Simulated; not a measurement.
Input file for the program:

Input:
```yaml
crystal:
  lattice:
    - [3.17049879, 0.0, 0.0]
    - [-1.585249395, 2.7457324948, 0.0]
    - [0.0, 0.0, 3.5431511353]
  atoms:
    - { symbol: Zr, position: [0.0, 0.0, 0.0] }
    - { symbol: B, position: [0.3333333333, 0.6666666667, 0.5] }
    - { symbol: B, position: [0.6666666667, 0.3333333333, 0.5] }
kpoints:
  mp_grid: { grid: [15, 15, 12] }
basis: { xc_grid: 2 }
hamiltonian:
  xc: pbe
  pseudopotentials: { kind: paw }
scf:
  occupations: { method: gaussian, width: 0.05 }
relax:
  f_tol: 0.01
  max_steps: 60
  cell: { stress_tol: 0.03 }
output: { eigenvalues: true }
```

Output (shortened):

```
Pseudopotential: Zr, paw, valence charge 12
Pseudopotential: B, paw, valence charge 3
Functional definition: PBE
Crystal: 3 atoms, lattice volume = 30.844 Å³
Basis set: ecut = 420 eV, 575 PW (Γ), exchange–correlation on 48×48×48 points (8 copies of the dense FFT grid, shifted against one another)
Bands: 13, of which v1, the nominal top of the filled ones, is band 9 counted from 1 (8 counted from 0)
Symmetry: 24 space group operations
Space group: P6/mmm (ITA 191), of the structure as read, at distance tolerance 3.1e-5 Å
k-points: 189 of 2700
SCF iter   1: F=—  HF=-4498.721776 eV  |F-HF|=—  |Δ(HF+E_count)|=         —  Δρ=1.52e-3  dr2=6.31e-4  ethr=1.77e-3  ⟨swp⟩=5.0  Hψ=12008  notcnv=0
preconditioner: auto → none
SCF iter   2: F=—  HF=-4498.721748 eV  |F-HF|=—  |Δ(HF+E_count)|=   2.71e-5  Δρ=9.23e-4  dr2=3.39e-4  ethr=3.50e-6  ⟨swp⟩=2.2  Hψ=5320  notcnv=0
SCF iter   3: F=—  HF=-4498.721729 eV  |F-HF|=—  |Δ(HF+E_count)|=   1.97e-5  Δρ=3.95e-4  dr2=4.25e-5  ethr=1.89e-6  ⟨swp⟩=2.0  Hψ=3412  notcnv=0
SCF iter   4: F=—  HF=-4498.721729 eV  |F-HF|=—  |Δ(HF+E_count)|=   4.13e-7  Δρ=1.25e-4  dr2=2.84e-6  ethr=2.36e-7  ⟨swp⟩=2.9  Hψ=4140  notcnv=0
SCF iter   5: F=—  HF=-4498.721729 eV  |F-HF|=—  |Δ(HF+E_count)|=   4.43e-7  Δρ=7.75e-5  dr2=1.31e-6  ethr=1.58e-8  ⟨swp⟩=2.0  Hψ=4150  notcnv=0
SCF iter   6: F=—  HF=-4498.721728 eV  |F-HF|=—  |Δ(HF+E_count)|=   4.62e-7  Δρ=2.96e-5  dr2=1.85e-7  ethr=7.26e-9  ⟨swp⟩=2.7  Hψ=4101  notcnv=0
SCF iter   7: F=-4498.721728 eV  HF=-4498.721728 eV  |F-HF|=1.08e-8  |Δ(HF+E_count)|=   6.81e-8  Δρ=8.47e-6  dr2=1.41e-8  ethr=5.56e-10  ⟨swp⟩=4.1  Hψ=7547  notcnv=0
SCF 1 converged in 7 iterations: F = -4498.721728 eV  dr2 = 1.41e-8
relax step   1: F+E_penalty+E_count = -4498.72172817 eV  Δ(F+E_penalty+E_count) = +0.000e0 eV  max|allowed force component| = 6.785e-17 eV/Å  Δτ_max = 0.0000 Å  P = +0.032 GPa  Ω = 30.844 Å³  (7 SCF iters, dr2 threshold 1.00e-7 eV, accepted)
Crystal: 3 atoms, lattice volume = 30.844 Å³
iter 1 solved again at ethr=5.93e-9 eV; its pass at ethr=3.10e-3 eV (dr2=1.07e-6 eV) is discarded
SCF iter   1: F=—  HF=-4498.721719 eV  |F-HF|=—  |Δ(HF+E_count)|=         —  Δρ=6.24e-5  dr2=1.31e-6  ethr=5.93e-9  ⟨swp⟩=2.1  Hψ=16126  notcnv=0
preconditioner: auto → none
SCF iter   2: F=—  HF=-4498.721733 eV  |F-HF|=—  |Δ(HF+E_count)|=   1.40e-5  Δρ=2.24e-5  dr2=1.34e-7  ethr=5.93e-9  ⟨swp⟩=2.8  Hψ=3975  notcnv=0
iter 3 did not close the SCF: its close was put off for the readings that it lacked (scf_convergence_deferred on its scf_iter line)
SCF iter   3: F=-4498.721733 eV  HF=-4498.721733 eV  |F-HF|=7.19e-11  |Δ(HF+E_count)|=   3.71e-8  Δρ=3.34e-6  dr2=1.26e-9  ethr=7.43e-10  ⟨swp⟩=2.4  Hψ=3389  notcnv=0
iter 4 did not close the SCF: its close was put off for the readings that it lacked (scf_convergence_deferred on its scf_iter line)
SCF iter   4: F=-4498.721733 eV  HF=-4498.721733 eV  |F-HF|=1.82e-12  |Δ(HF+E_count)|=  1.35e-10  Δρ=4.24e-7  dr2=1.97e-11  ethr=6.97e-12  ⟨swp⟩=1.4  Hψ=2838  notcnv=0
iter 5 did not close the SCF: its close was put off for the readings that it lacked (scf_convergence_deferred on its scf_iter line)
SCF iter   5: F=-4498.721733 eV  HF=-4498.721733 eV  |F-HF|=1.82e-12  |Δ(HF+E_count)|=  2.73e-12  Δρ=4.72e-8  dr2=2.46e-13  ethr=1.00e-12  ⟨swp⟩=1.0  Hψ=2457  notcnv=0
SCF iter   6: F=-4498.721733 eV  HF=-4498.721733 eV  |F-HF|=1.82e-12  |Δ(HF+E_count)|=  2.73e-12  Δρ=8.83e-9  dr2=9.28e-15  ethr=1.00e-12  ⟨swp⟩=1.0  Hψ=5698  notcnv=0
SCF 2 converged in 6 iterations: F = -4498.721733 eV  dr2 = 9.28e-15
relax step   2: F+E_penalty+E_count = -4498.72173309 eV  Δ(F+E_penalty+E_count) = -4.925e-6 eV  max|allowed force component| = 4.318e-17 eV/Å  Δτ_max = 0.0000 Å  P = +0.027 GPa  Ω = 30.844 Å³  energy of the carried Pulay correction = +1.742e-6 eV  (6 SCF …
Crystal: 3 atoms, lattice volume = 30.847 Å³
iter 1 solved again at ethr=2.19e-10 eV; its pass at ethr=3.10e-3 eV (dr2=3.94e-8 eV) is discarded
SCF iter   1: F=—  HF=-4498.721716 eV  |F-HF|=—  |Δ(HF+E_count)|=         —  Δρ=1.39e-5  dr2=5.55e-8  ethr=2.19e-10  ⟨swp⟩=2.3  Hψ=16384  notcnv=0
preconditioner: auto → none
iter 2 did not close the SCF: its close was put off for the readings that it lacked (scf_convergence_deferred on its scf_iter line)
SCF iter   2: F=-4498.721730 eV  HF=-4498.721730 eV  |F-HF|=1.25e-9  |Δ(HF+E_count)|=   1.45e-5  Δρ=5.37e-6  dr2=4.86e-9  ethr=2.19e-10  ⟨swp⟩=2.0  Hψ=3860  notcnv=0
iter 3 did not close the SCF: its close was put off for the readings that it lacked (scf_convergence_deferred on its scf_iter line)
SCF iter   3: F=-4498.721730 eV  HF=-4498.721730 eV  |F-HF|=1.18e-11  |Δ(HF+E_count)|=  8.11e-10  Δρ=1.20e-6  dr2=1.56e-10  ethr=2.70e-11  ⟨swp⟩=2.1  Hψ=3691  notcnv=0
iter 4 did not close the SCF: its close was put off for the readings that it lacked (scf_convergence_deferred on its scf_iter line)
SCF iter   4: F=-4498.721730 eV  HF=-4498.721730 eV  |F-HF|=9.09e-13  |Δ(HF+E_count)|=  1.73e-11  Δρ=9.58e-8  dr2=7.35e-13  ethr=1.00e-12  ⟨swp⟩=1.0  Hψ=2462  notcnv=0
iter 5 did not close the SCF: its close was put off for the readings that it lacked (scf_convergence_deferred on its scf_iter line)
SCF iter   5: F=-4498.721730 eV  HF=-4498.721730 eV  |F-HF|=0.00e0  |Δ(HF+E_count)|=    0.00e0  Δρ=1.19e-8  dr2=1.42e-14  ethr=1.00e-12  ⟨swp⟩=1.0  Hψ=2457  notcnv=0
SCF iter   6: F=-4498.721730 eV  HF=-4498.721730 eV  |F-HF|=0.00e0  |Δ(HF+E_count)|=    0.00e0  Δρ=1.02e-9  dr2=1.77e-16  ethr=1.00e-12  ⟨swp⟩=1.0  Hψ=5682  notcnv=0
SCF 3 converged in 6 iterations: F = -4498.721730 eV  dr2 = 1.77e-16
relax step   3: F+E_penalty+E_count = -4498.72173025 eV  Δ(F+E_penalty+E_count) = +2.841e-6 eV  max|allowed force component| = 9.869e-17 eV/Å  Δτ_max = 0.0000 Å  P = +0.007 GPa  Ω = 30.847 Å³  energy of the carried Pulay correction = -2.077e-6 eV  (6 SCF …
Crystal: 3 atoms, lattice volume = 30.847 Å³
iter 1 solved again at ethr=6.48e-8 eV; its pass at ethr=3.10e-3 eV (dr2=1.17e-5 eV) is discarded
SCF iter   1: F=—  HF=-4498.721714 eV  |F-HF|=—  |Δ(HF+E_count)|=         —  Δρ=1.33e-6  dr2=1.87e-10  ethr=6.48e-8  ⟨swp⟩=3.0  Hψ=18823  notcnv=0
preconditioner: auto → none
SCF iter   2: F=—  HF=-4498.721729 eV  |F-HF|=—  |Δ(HF+E_count)|=   1.46e-5  Δρ=7.67e-7  dr2=1.03e-10  ethr=1.04e-12  ⟨swp⟩=3.0  Hψ=5752  notcnv=0
SCF iter   3: F=—  HF=-4498.721729 eV  |F-HF|=—  |Δ(HF+E_count)|=  1.00e-11  Δρ=5.10e-7  dr2=3.01e-11  ethr=1.00e-12  ⟨swp⟩=1.0  Hψ=2457  notcnv=0
iter 4 did not close the SCF: its close was put off for the readings that it lacked (scf_convergence_deferred on its scf_iter line)
SCF iter   4: F=-4498.721729 eV  HF=-4498.721729 eV  |F-HF|=1.82e-12  |Δ(HF+E_count)|=  2.55e-11  Δρ=1.61e-7  dr2=5.78e-12  ethr=1.00e-12  ⟨swp⟩=2.6  Hψ=4072  notcnv=0
iter 5 did not close the SCF: its close was put off for the readings that it lacked (scf_convergence_deferred on its scf_iter line)
SCF iter   5: F=-4498.721729 eV  HF=-4498.721729 eV  |F-HF|=1.82e-12  |Δ(HF+E_count)|=    0.00e0  Δρ=9.10e-8  dr2=1.75e-12  ethr=1.00e-12  ⟨swp⟩=1.0  Hψ=2457  notcnv=0
iter 6 did not close the SCF: its close was put off for the readings that it lacked (scf_convergence_deferred on its scf_iter line)
SCF iter   6: F=-4498.721729 eV  HF=-4498.721729 eV  |F-HF|=3.64e-12  |Δ(HF+E_count)|=  1.82e-12  Δρ=4.46e-8  dr2=3.82e-13  ethr=1.00e-12  ⟨swp⟩=1.0  Hψ=2457  notcnv=0
iter 7 did not close the SCF: its close was put off for the readings that it lacked (scf_convergence_deferred on its scf_iter line)
SCF iter   7: F=-4498.721729 eV  HF=-4498.721729 eV  |F-HF|=9.09e-13  |Δ(HF+E_count)|=  2.73e-12  Δρ=2.40e-8  dr2=1.07e-13  ethr=1.00e-12  ⟨swp⟩=1.0  Hψ=2457  notcnv=0
SCF iter   8: F=-4498.721729 eV  HF=-4498.721729 eV  |F-HF|=9.09e-13  |Δ(HF+E_count)|=  9.09e-13  Δρ=7.44e-9  dr2=9.96e-15  ethr=1.00e-12  ⟨swp⟩=2.4  Hψ=7486  notcnv=0
SCF 4 converged in 8 iterations: F = -4498.721729 eV  dr2 = 9.96e-15
relax step   4: F+E_penalty+E_count = -4498.72172908 eV  Δ(F+E_penalty+E_count) = +1.173e-6 eV  max|allowed force component| = 4.934e-17 eV/Å  Δτ_max = 0.0000 Å  P = +0.007 GPa  Ω = 30.847 Å³  stress off target by 7.41e-3 GPa  SCF on the basis re-selected at …
basis re-selected at this cell: Δ(F+E_penalty+E_count) = +1.173e-6 eV, ΔP = +0.000 GPa vs the last step
the relaxation is at rest under the 24 symmetry operations that the run kept from its start: a minimum is not shown …
SCF converged after 8 iterations
Stability not checked: this state was not tested for a lower state beside it, because too few of the mixer's solves of this state at the end of the SCF gave a …
Free energy (F): -4498.721729 eV
Harris-Foulkes:  -4498.721729 eV  (|F-HF|=9.09e-13)
Internal energy: -4498.721375 eV  (E = F + TS)
E sigma→0 (E₀):  -4498.721552 eV
Entropy (-TS):   -0.000354 eV (-0.118 meV/atom)
Fermi energy:    15.738096 eV
--- Per-component energies (eV) ---
  E_band       = -26.235694
  E_kinetic    = 434.900900
  E_local      = -558.202742  (includes V_loc(G=0)·N_el)
  E_nonlocal   = 100.553261
  E_hartree    = 176.505698
  E_xc         = -228.865054
  E_vxc        = -271.230771  (∫ρ·V_xc dr)
  E_paw        = -3110.878911  (= ΣΔE_a)
  E_vpaw       = -85.267751  (= ΣTr[D̂ρ^β])
  E_aug_tail   = 0.000016  (compensation charges beyond the density's cutoff)
  E_ewald      = -1312.734542
  E_smearing   = -0.000354  (= −TS)
  E_closure    = 0.000000  (closes the sum)
  Σ components = -4498.721729   (vs F -4498.721729, Δ=0.00e0)
  [band-id]    e_kinetic+e_local+e_nonlocal+2·e_hartree+e_vxc+e_vpaw+e_augmentation_tail = -26.235692   (vs E_band -26.235694, Δ=2.29e-6)
--- Forces (eV/Å), atoms counted from 1 ---
  atom   1  Zr     0.00000000     0.00000000     0.00000000
  atom   2  B      0.00000000     0.00000000     0.00000000
  atom   3  B      0.00000000     0.00000000     0.00000000
  max |Σ_I F_I| component: 1.85e-17 eV/Å
--- Stress (GPa, compression-positive) ---
        0.007406       0.000000       0.000000
        0.000000       0.007406       0.000000
        0.000000       0.000000       0.006363
  P = ⅓ Tr σ = 0.0071 GPa (0.071 kbar)
--- Band table (eV; the first three rows and the last of 189) ---
  k-point 0: bands = ["-32.8985", "-11.0889", "-10.5326", "-10.5326", "3.0206", "13.1324", "13.1324", "13.1588", "13.3743", "19.1236", "19.1236", "19.8803", "19.8803"]
  k-point 1: bands = ["-32.8973", "-11.1137", "-10.5309", "-10.5309", "3.1227", "12.3738", "13.1973", "13.1973", "14.1253", "18.5869", "18.5869", "19.6682", "19.6682"]
  k-point 2: bands = ["-32.8938", "-11.1805", "-10.5264", "-10.5264", "3.4150", "11.4601", "13.3893", "13.3893", "14.9603", "17.7625", "17.7625", "19.1060", "19.1060"]
  k-point 188: bands = ["-32.7511", "-11.1708", "-11.1324", "-11.1324", "7.0096", "7.0096", "10.8086", "13.0710", "13.0710", "19.7883", "21.7169", "21.7169", "22.2662"]
--- Relaxed structure (3 steps of the walk, 3 accepted, 1 SCFs on fresh bases) ---
  F+E_penalty+E_count = -4498.72172908 eV   max|allowed force component| = 4.934e-17 eV/Å   (the final SCF, on the basis selected at the relaxed cell)
  cell:  # Å, volume = 30.8467 Å³
    - [3.1710258938245377, 0.0, 0.0]
    - [-1.5855129469122689, 2.7461889801103054, 0.0]
    - [0.0, 0.0, 3.5422439075624683]
  atoms:
    - { symbol: Zr, position: [0.0, 0.0, 2.263919769706678e-72] }
    - { symbol: B, position: [0.33333333333333337, 0.6666666666666667, 0.5] }
    - { symbol: B, position: [0.6666666666666667, 0.33333333333333337, 0.5] }
```

Cost: around 40 core-seconds (rough) on shared cores.

The cell was relaxed with PBE under the symmetry of its start. No spin polarisation was allowed. Spin–orbit coupling is left out wherever it is not named.

Potentials: the later of the program's two PAW sets.

The program is a plane-wave DFT code.
